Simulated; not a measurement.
CoH:
```cif
data_HCo
_chemical_formula_sum 'Co1 H1'
_space_group_name_H-M_alt 'P 1'
_space_group_IT_number 1
_cell_length_a 2.60563
_cell_length_b 2.60563
_cell_length_c 2.60563
_cell_angle_alpha 60.000
_cell_angle_beta 60.000
_cell_angle_gamma 60.000
loop_
_space_group_symop_operation_xyz
  'x, y, z'
loop_
_atom_site_label
_atom_site_type_symbol
_atom_site_fract_x
_atom_site_fract_y
_atom_site_fract_z
_atom_site_occupancy
Co1 Co 0.00000 0.00000 0.00000 1
H1 H 0.50000 0.50000 0.50000 1
```
The run started spin-polarised and ended ferromagnetic.

Relaxed with r²SCAN.

### Question
Which orbitals make up the states near the Fermi level in plane-wave PAW r²SCAN?

### Answer
Within 0.5 eV of the Fermi level: Co 3d 90 %. Projections are on Löwdin-orthogonalised atomic valence shells; empty p or d shells of many metals are not among them.

### Question
Tabulate the density of states.

### Answer
States/eV per cell of 2 atoms, in 0.25 eV bins, energy from the Fermi level.

```tsv
E (eV)	total	Co 3d	H 1s	Co 4s
-7.85	1.13	0.41	0.66	0.04
-7.60	0.74	0.21	0.50	0.01
-7.35	0.11	0.01	0.09	0.00
-7.10	0.00	0.00	0.00	0.00
-6.85	0.00	0.00	0.00	0.00
-6.60	0.00	0.00	0.00	0.00
-6.35	0.00	0.00	0.00	0.00
-6.10	0.00	0.00	0.00	0.00
-5.85	0.05	0.04	0.00	0.01
-5.60	0.11	0.09	0.01	0.02
-5.35	0.19	0.15	0.01	0.02
-5.10	0.50	0.45	0.01	0.03
-4.85	1.21	1.12	0.01	0.06
-4.60	0.99	0.92	0.01	0.05
-4.35	0.67	0.62	0.01	0.03
-4.10	0.84	0.77	0.01	0.04
-3.85	1.23	1.12	0.01	0.06
-3.60	1.75	1.60	0.02	0.09
-3.35	2.15	2.00	0.01	0.10
-3.10	1.87	1.74	0.01	0.07
-2.85	1.36	1.29	0.01	0.03
-2.60	1.60	1.53	0.01	0.03
-2.35	2.25	2.11	0.01	0.04
-2.10	2.74	2.51	0.02	0.09
-1.85	3.07	2.93	0.02	0.05
-1.60	2.53	2.44	0.01	0.03
-1.35	1.44	1.35	0.02	0.03
-1.10	1.53	1.43	0.03	0.02
-0.85	1.25	1.15	0.04	0.03
-0.60	0.98	0.89	0.04	0.02
-0.35	0.89	0.80	0.04	0.02
-0.10	0.86	0.78	0.04	0.02
0.15	0.86	0.77	0.05	0.02
0.40	1.01	0.92	0.05	0.02
0.65	1.66	1.56	0.05	0.02
0.90	1.42	1.31	0.06	0.02
1.15	0.86	0.74	0.07	0.02
1.40	0.45	0.32	0.07	0.02
1.65	0.38	0.25	0.07	0.02
1.90	0.31	0.20	0.07	0.01
2.15	0.26	0.15	0.06	0.01
2.40	0.21	0.12	0.06	0.01
2.65	0.16	0.09	0.04	0.01
2.90	0.12	0.06	0.03	0.00
3.15	0.12	0.06	0.04	0.00
3.40	0.13	0.05	0.04	0.00
3.65	0.19	0.05	0.03	0.07
3.90	0.29	0.06	0.03	0.16
4.15	0.36	0.06	0.03	0.19
4.40	0.36	0.06	0.05	0.16
4.65	0.37	0.07	0.06	0.13
```

Space group Fm-3m (rock salt). The first step of the workflow began from a Materials Project structure, measured or hypothetical; the Crystallography Open Database copy checked does not list it. Its standing as an ambient phase is unchecked. Symmetry was held in the r²SCAN relaxation; its stability against distortions is not shown here. Spin order of the final state: ferromagnetic, chosen from 3 collinear starts compared on coarse meshes (ties went to the first, and starts can fall back to one state), not a proven ground state. Other orbital occupations within this spin state were not tried. For itinerant 3d metals, meta-GGAs of the SCAN family and hybrids are commonly reported to give too large moments.

Potentials: the later of the program's two PAW sets.
